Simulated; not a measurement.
TiPbO3:
```
CELL_PARAMETERS angstrom
      3.96655     0.00000     0.00000
      0.00000     3.96655     0.00000
      0.00000     0.00000     3.96655
ATOMIC_POSITIONS crystal
  Pb 0.00000 0.00000 0.00000
  Ti 0.50000 0.50000 0.50000
  O  0.00000 0.50000 0.50000
  O  0.50000 0.50000 0.00000
  O  0.50000 0.00000 0.50000
```

Relaxed with PBE. Special points in fractions of this cell's reciprocal vectors: Γ (0.000, 0.000, 0.000); X (0.000, 0.500, 0.000); M (0.500, 0.500, 0.000); R (0.500, 0.500, 0.500).

Problem. List the band energies nearest the valence-band maximum at these points for DFT-PBE with PAW potentials.

Solution. In eV from the valence-band maximum; about four levels below and three above (degenerate sets whole), none deeper than 8.9 eV; points with the same levels are listed once.

| k | below | above |
|---|---|---|
| Γ | -1.43 -1.43 -1.43 -0.95 -0.95 -0.95 | 1.66 1.66 1.66 |
| X | -1.66 -0.93 -0.93 0.00 | 1.66 2.76 3.27 3.27 |
| M | -2.57 -2.57 -2.06 -1.52 -0.29 | 3.29 3.29 3.94 |
| R | -4.30 -4.30 -0.33 -0.33 -0.33 | 3.60 3.60 3.60 |

Space group Pm-3m (cubic perovskite). This is a known high-temperature phase of the composition, computed here at zero pressure and temperature. The cell was relaxed with PBE under the symmetry of its start; its stability against distortions is not shown here. No spin polarisation was allowed. Spin–orbit coupling is left out wherever it is not named.

Potentials: the later of the program's two PAW sets.
